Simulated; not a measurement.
Computed with DFT PBE, scalar-relativistic, plane waves, PAW. Settings: cutoff 420 eV, Γ-centred meshes spaced at most about 0.3 Å⁻¹, and about 0.25 Å⁻¹ or finer for metals (2π included), Gaussian smearing. Cells run with spin keep no moment; the others have no spin polarisation.

Temperature and zero-point effects are left out.

Two forms of MgNi3S4 were relaxed alike.

A. Space group P4/mmm (No. 123), tetragonal, a = 3.441 Å, c = 9.713 Å. Mg is surrounded by 4 S at 2.43 Å and 2 S at 2.63 Å; Ni on a site of symmetry 4mm has 6 S at 2.40–2.45 Å; Ni on a site of symmetry 4/mmm has 2 S at 2.23 Å and 4 S at 2.43 Å; around S on a site of symmetry 4/mmm lie 6 Ni at 2.40–2.43 Å; S on a site of symmetry 4mm is surrounded by 1 Ni at 2.23 Å, 4 Ni at 2.44 Å and 1 Mg at 2.63 Å; 1 more site not described.

B. Space group Pm-3m (No. 221), cubic, a = 4.857 Å. Mg has 6 S at 2.43 Å; Ni is surrounded by 6 S at 2.43 Å; S on a site of symmetry m-3m is surrounded by 6 Ni at 2.43 Å; S on a site of symmetry 4/mmm is surrounded by 2 Mg at 2.43 Å and 4 Ni at 2.43 Å.

Question: Which placement of the atoms is lower in energy, and by how much?

Answer: A is lower, by 17 meV/atom. The two share one framework of sites and differ in which element sits where. A has Mg and Ni ordered on rock salt sites, space group P4/mmm (No. 123), 14.4 Å³/atom and no gap on its mesh; B has Mg and Ni ordered on rock salt sites, space group Pm-3m (No. 221), 14.3 Å³/atom and no gap. Counting S atoms around Mg and Ni (those within 1.25 times the shortest such distance or 1.15 times the sum of covalent radii; a plus sign parts nearer from farther groups; a slash parts the counts of unlike sites), A has Mg 6, Ni 2+4/6 and B has Mg 6, Ni 6. Both come from invented guesses.

For metals, differences of a few meV/atom aren't resolved. No Hubbard U is applied to the 3d shell of Ni. Cells relaxed within their symmetry can be saddle points.
